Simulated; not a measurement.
Input:

Input:
```yaml
crystal:
  lattice:
    - [6.5708867558, 0.0, 0.0]
    - [0.0, 5.6870072655, 0.0]
    - [0.0, 0.0, 5.3669258193]
  atoms:
    - { symbol: Zn, position: [0.2513740329, 0.8321784723, 0.7306179992] }
    - { symbol: Zn, position: [0.2486259671, 0.1678215277, 0.2306179992] }
    - { symbol: Zn, position: [0.7486259671, 0.8321784723, 0.7306179992] }
    - { symbol: Zn, position: [0.7513740329, 0.1678215277, 0.2306179992] }
    - { symbol: Zn, position: [0.0, 0.3334617954, 0.7296967306] }
    - { symbol: Zn, position: [0.5, 0.6665382046, 0.2296967306] }
    - { symbol: W, position: [0.0, 0.6702576481, 0.2293999364] }
    - { symbol: W, position: [0.5, 0.3297423519, 0.7293999364] }
    - { symbol: N, position: [0.7639481817, 0.826333288, 0.1137592519] }
    - { symbol: N, position: [0.7360518183, 0.173666712, 0.6137592519] }
    - { symbol: N, position: [0.2360518183, 0.826333288, 0.1137592519] }
    - { symbol: N, position: [0.2639481817, 0.173666712, 0.6137592519] }
    - { symbol: N, position: [0.0, 0.3579083749, 0.1132440144] }
    - { symbol: N, position: [0.5, 0.6420916251, 0.6132440144] }
    - { symbol: N, position: [0.0, 0.6713326652, 0.5781748165] }
    - { symbol: N, position: [0.5, 0.3286673348, 0.0781748165] }
kpoints:
  mp_grid: { grid: [4, 5, 5] }
basis: { xc_grid: 2 }
hamiltonian:
  xc: pbe
  pseudopotentials: { kind: paw }
scf:
  occupations: { method: gaussian, width: 0.01 }
relax:
  f_tol: 0.01
  max_steps: 60
  cell: { stress_tol: 0.015 }
output: { eigenvalues: true }
```

Output (shortened):

```
Pseudopotential: Zn, paw, valence charge 12
Pseudopotential: W, paw, valence charge 14
Pseudopotential: N, paw, valence charge 5
Functional definition: PBE
Crystal: 16 atoms, lattice volume = 200.555 Å³
Basis set: ecut = 420 eV, 3895 PW (Γ), exchange–correlation on 90×80×72 points (8 copies of the dense FFT grid, shifted against one another)
Bands: 86, of which v1, the nominal top of the filled ones, is band 70 counted from 1 (69 counted from 0)
Symmetry: 4 space group operations
Space group: Pmn21 (ITA 31), of the structure as read, at distance tolerance 5.9e-5 Å
k-points: 27 of 100 (time reversal used)
SCF iter   1: F=—  HF=-43759.830486 eV  |F-HF|=—  |Δ(HF+E_count)|=         —  Δρ=2.50e-3  dr2=1.69e-2  ethr=1.77e-3  ⟨swp⟩=6.0  Hψ=9398  notcnv=0  defer=40
preconditioner: auto → Resta (q_TF=auto, 2.570 Å⁻¹)
SCF iter   2: F=—  HF=-43759.829512 eV  |F-HF|=—  |Δ(HF+E_count)|=   9.75e-4  Δρ=1.49e-3  dr2=6.96e-3  ethr=1.21e-5  ⟨swp⟩=2.0  Hψ=3925  notcnv=0  defer=289
SCF iter   3: F=—  HF=-43759.829229 eV  |F-HF|=—  |Δ(HF+E_count)|=   2.83e-4  Δρ=3.66e-4  dr2=2.21e-4  ethr=4.97e-6  ⟨swp⟩=2.3  Hψ=3751  notcnv=0  defer=289
SCF iter   4: F=—  HF=-43759.829181 eV  |F-HF|=—  |Δ(HF+E_count)|=   4.77e-5  Δρ=1.86e-4  dr2=5.74e-5  ethr=1.58e-7  ⟨swp⟩=2.0  Hψ=3571  notcnv=0  defer=289
SCF iter   5: F=—  HF=-43759.829100 eV  |F-HF|=—  |Δ(HF+E_count)|=   8.15e-5  Δρ=7.56e-5  dr2=1.70e-5  ethr=4.10e-8  ⟨swp⟩=2.0  Hψ=3466  notcnv=0  defer=289
SCF iter   6: F=—  HF=-43759.829103 eV  |F-HF|=—  |Δ(HF+E_count)|=   3.49e-6  Δρ=3.28e-5  dr2=3.01e-6  ethr=1.21e-8  ⟨swp⟩=2.6  Hψ=3468  notcnv=0  defer=289
SCF iter   7: F=—  HF=-43759.829104 eV  |F-HF|=—  |Δ(HF+E_count)|=   8.96e-7  Δρ=1.34e-5  dr2=2.72e-7  ethr=2.15e-9  ⟨swp⟩=2.0  Hψ=3489  notcnv=0  defer=289
SCF iter   8: F=-43759.829104 eV  HF=-43759.829104 eV  |F-HF|=1.54e-8  |Δ(HF+E_count)|=   3.36e-8  Δρ=3.08e-6  dr2=2.05e-8  ethr=7.14e-11  ⟨swp⟩=11.1  Hψ=11182  notcnv=0
SCF 1 converged in 8 iterations: F = -43759.829104 eV  dr2 = 2.05e-8
relax step   1: F+E_penalty+E_count = -43759.82910401 eV  Δ(F+E_penalty+E_count) = +0.000e0 eV  max|allowed force component| = 8.275e-4 eV/Å  Δτ_max = 0.0000 Å  P = +0.001 GPa  Ω = 200.555 Å³  (8 SCF iters, dr2 threshold 1.00e-7 eV, accepted)
Crystal: 16 atoms, lattice volume = 200.555 Å³
iter 1 solved again at ethr=9.43e-8 eV; its pass at ethr=3.10e-3 eV (dr2=1.32e-4 eV) is discarded
SCF iter   1: F=—  HF=-43759.829179 eV  |F-HF|=—  |Δ(HF+E_count)|=         —  Δρ=6.19e-6  dr2=3.70e-8  ethr=9.43e-8  ⟨swp⟩=3.9  Hψ=15478  notcnv=0
preconditioner: auto → Resta (q_TF=auto, 2.570 Å⁻¹)
SCF iter   2: F=—  HF=-43759.829104 eV  |F-HF|=—  |Δ(HF+E_count)|=   7.49e-5  Δρ=3.22e-6  dr2=1.62e-8  ethr=2.64e-11  ⟨swp⟩=3.3  Hψ=6076  notcnv=0
SCF iter   3: F=—  HF=-43759.829104 eV  |F-HF|=—  |Δ(HF+E_count)|=   4.15e-9  Δρ=1.87e-6  dr2=7.30e-9  ethr=1.16e-11  ⟨swp⟩=2.8  Hψ=3940  notcnv=0
SCF iter   4: F=—  HF=-43759.829104 eV  |F-HF|=—  |Δ(HF+E_count)|=   6.76e-9  Δρ=9.69e-7  dr2=1.48e-9  ethr=5.21e-12  ⟨swp⟩=2.0  Hψ=3953  notcnv=0
SCF iter   5: F=—  HF=-43759.829104 eV  |F-HF|=—  |Δ(HF+E_count)|=  1.46e-11  Δρ=6.81e-7  dr2=4.62e-10  ethr=1.05e-12  ⟨swp⟩=2.0  Hψ=3780  notcnv=0
SCF iter   6: F=—  HF=-43759.829104 eV  |F-HF|=—  |Δ(HF+E_count)|=  8.73e-11  Δρ=2.11e-7  dr2=4.52e-11  ethr=1.00e-12  ⟨swp⟩=1.0  Hψ=2322  notcnv=0
SCF iter   7: F=-43759.829104 eV  HF=-43759.829104 eV  |F-HF|=7.28e-12  |Δ(HF+E_count)|=  7.28e-12  Δρ=5.03e-8  dr2=2.53e-12  ethr=1.00e-12  ⟨swp⟩=6.0  Hψ=10071  notcnv=0
SCF 2 converged in 7 iterations: F = -43759.829104 eV  dr2 = 2.53e-12
relax step   2: F+E_penalty+E_count = -43759.82910402 eV  Δ(F+E_penalty+E_count) = -6.738e-9 eV  max|allowed force component| = 8.011e-4 eV/Å  Δτ_max = 0.0000 Å  P = +0.001 GPa  Ω = 200.555 Å³  stress off target by 1.31e-3 GPa  SCF on the basis re-selected at …
basis re-selected at this cell: Δ(F+E_penalty+E_count) = -6.738e-9 eV, ΔP = +0.000 GPa vs the last step
the relaxation is at rest under the 4 symmetry operations that the run kept from its start: a minimum is not shown …
SCF converged after 7 iterations
Free energy (F): -43759.829104 eV
Harris-Foulkes:  -43759.829104 eV  (|F-HF|=7.28e-12)
Internal energy: -43759.829104 eV  (E = F + TS)
E sigma→0 (E₀):  -43759.829104 eV
Fermi energy:    10.487246 eV
--- Per-component energies (eV) ---
  E_band       = -114.709531
  E_kinetic    = 2715.221775
  E_local      = -13456.306271  (includes V_loc(G=0)·N_el)
  E_nonlocal   = 4062.585957
  E_hartree    = 5374.477770
  E_xc         = -1829.388446
  E_vxc        = -1389.462435  (∫ρ·V_xc dr)
  E_paw        = -29117.365286  (= ΣΔE_a)
  E_vpaw       = -2795.702540  (= ΣTr[D̂ρ^β])
  E_aug_tail   = -0.001537  (compensation charges beyond the density's cutoff)
  E_ewald      = -11509.053066
  E_smearing   =  0.000000  (= −TS)
  E_closure    = 0.000000  (closes the sum)
  Σ components = -43759.829104   (vs F -43759.829104, Δ=0.00e0)
  [band-id]    e_kinetic+e_local+e_nonlocal+2·e_hartree+e_vxc+e_vpaw+e_augmentation_tail = -114.709511   (vs E_band -114.709531, Δ=1.96e-5)
--- Forces (eV/Å), atoms counted from 1 ---
  atom   1  Zn     0.00038553     0.00015628     0.00010785
  atom   2  Zn    -0.00038553    -0.00015628     0.00010785
  atom   3  Zn    -0.00038553     0.00015628     0.00010785
  atom   4  Zn     0.00038553    -0.00015628     0.00010785
  atom   5  Zn     0.00000000     0.00013286     0.00008670
  atom   6  Zn     0.00000000    -0.00013286     0.00008670
  atom   7  W      0.00000000    -0.00019156     0.00007850
  atom   8  W      0.00000000     0.00019156     0.00007850
  atom   9  N      0.00012010    -0.00004856    -0.00044219
  atom  10  N     -0.00012010     0.00004856    -0.00044219
  atom  11  N     -0.00012010    -0.00004856    -0.00044219
  atom  12  N      0.00012010     0.00004856    -0.00044219
  atom  13  N      0.00000000     0.00044150    -0.00029969
  atom  14  N      0.00000000    -0.00044150    -0.00029969
  atom  15  N      0.00000000     0.00000541     0.00080077
  atom  16  N      0.00000000    -0.00000541     0.00080077
  max |Σ_I F_I| component: 4.78e-6 eV/Å
--- Stress (GPa, compression-positive) ---
        0.000461       0.000000       0.000000
        0.000000       0.001310       0.000000
        0.000000       0.000000       0.001084
  P = ⅓ Tr σ = 0.0010 GPa (0.010 kbar)
--- Band table (eV; the first three rows and the last of 27) ---
  k-point 0: bands = ["-64.5037", "-64.5036", "-28.8974", "-28.8963", "-28.8869", "-28.8866", "-28.8828", "-28.8811", "-5.3640", "-4.2849", "-4.0671", "-4.0565", "-4.0453", "-3.7247", "-3.7114", "-3.6800", "3.2371", "3.3231", "3.3743", "3.4086", "3.4155", …
  k-point 1: bands = ["-64.5037", "-64.5036", "-28.8974", "-28.8966", "-28.8869", "-28.8867", "-28.8826", "-28.8813", "-5.2527", "-4.3197", "-4.0611", "-4.0299", "-4.0174", "-3.7519", "-3.7354", "-3.7051", "3.1933", "3.3288", "3.3339", "3.3942", "3.4126", …
  k-point 2: bands = ["-64.5037", "-64.5036", "-28.8974", "-28.8971", "-28.8868", "-28.8867", "-28.8822", "-28.8816", "-4.9567", "-4.5863", "-3.9438", "-3.9361", "-3.9189", "-3.8293", "-3.8129", "-3.7898", "3.1278", "3.1765", "3.2917", "3.2941", "3.2995", …
  k-point 26: bands = ["-64.5036", "-64.5036", "-28.8973", "-28.8973", "-28.8869", "-28.8869", "-28.8819", "-28.8819", "-4.4353", "-4.4295", "-4.1149", "-4.0965", "-3.9918", "-3.9846", "-3.8841", "-3.8791", "3.1139", "3.1151", "3.1713", "3.1776", "3.2853", …
--- Relaxed structure (1 steps of the walk, 1 accepted, 1 SCFs on fresh bases) ---
  F+E_penalty+E_count = -43759.82910402 eV   max|allowed force component| = 8.011e-4 eV/Å   (the final SCF, on the basis selected at the relaxed cell)
  cell:  # Å, volume = 200.5549 Å³
    - [6.5708867558, 0.0, 0.0]
    - [0.0, 5.6870072655, 0.0]
    - [0.0, 0.0, 5.3669258193]
  atoms:
    - { symbol: Zn, position: [0.2513740329, 0.8321784723, 0.7306179992] }
    - { symbol: Zn, position: [0.2486259671, 0.1678215277, 0.2306179992] }
    - { symbol: Zn, position: [0.7486259671, 0.8321784723, 0.7306179992] }
    - { symbol: Zn, position: [0.7513740328999999, 0.1678215277, 0.2306179992] }
    - { symbol: Zn, position: [0.0, 0.3334617954, 0.7296967306] }
    - { symbol: Zn, position: [0.5, 0.6665382046, 0.22969673059999998] }
    - { symbol: W, position: [0.0, 0.6702576481, 0.22939993639999998] }
    - { symbol: W, position: [0.5, 0.3297423519, 0.7293999364] }
    - { symbol: N, position: [0.7639481817, 0.8263332879999999, 0.1137592519] }
    - { symbol: N, position: [0.7360518183, 0.173666712, 0.6137592519] }
    - { symbol: N, position: [0.23605181829999997, 0.8263332879999999, 0.1137592519] }
    - { symbol: N, position: [0.2639481817, 0.173666712, 0.6137592519] }
    - { symbol: N, position: [0.0, 0.35790837489999994, 0.1132440144] }
    - { symbol: N, position: [0.5, 0.6420916251, 0.6132440144] }
    - { symbol: N, position: [0.0, 0.6713326652, 0.5781748165] }
    - { symbol: N, position: [0.5, 0.3286673348, 0.0781748165] }
```

Cost: very roughly 2.6 core-minutes on shared cores.

Space group Pmn2_1. The first step of the workflow began from a Materials Project structure, measured or hypothetical; the Crystallography Open Database copy checked does not list it. With Zn and W taken as one species the cell has the higher symmetry P6_3mc, so it may be an ordered model of a mixed-site phase. Its standing as an ambient phase is unchecked. The cell was relaxed with PBE under the symmetry of its start; whether a distortion lowers the energy is not shown. No spin polarisation was allowed. Scalar-relativistic: spin–orbit coupling is off unless named, which matters more the heavier the elements.

Potentials: the later of the program's two PAW sets.

The program is a plane-wave DFT code.
